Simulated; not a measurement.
Values for one crystal, relaxed and computed with PBEsol in a plane-wave PAW code; other levels are named.

| Quantity | Value |
|---|---|
| Volume per atom | 11.27 Å³ |
| Electronic character | metallic (no gap) |
| Pressure derivative B′ | 4.5 |
| Highest zone-centre frequency | 292 cm⁻¹ |
| Zone-centre stability | no imaginary mode at Γ |
| Bulk modulus (Birch–Murnaghan fit) | 215 GPa |
| Density of states at the Fermi level | 0.26 states/eV per atom (mean over ±0.08 eV) |

**Question.** Pick the material that matches.
A. TiNi3, P6_3/mmc (Ni on 6h, Ti on 2c)
B. NiBi3, Cu3Au type
C. TiRh3, I4/mmm (Rh on 2b, Rh on 4d, Ti on 2a)
D. TiAl, P-6m2 (Ti on 1a, Al on 1d)

**Answer.** A, TiNi3, P6_3/mmc (Ni on 6h, Ti on 2c)

The start of the workflow was typed in or built on a structure type; the Crystallography Open Database files this formula in space group No. 194, but the cells were not matched. Its standing as an ambient phase is unchecked. Symmetry was held in the PBEsol relaxation. The workflow began spin-polarised and lost its moments. As this level gives no gap, phonon frequencies hold no LO–TO term and depend on the k-mesh and smearing (Fermi–Dirac, 0.1 eV here).

Potentials: the earlier of the program's two PAW sets. The files were generated under PBE; for other functionals the program regenerates the frozen cores, and for LDA and PBEsol the local potential too.
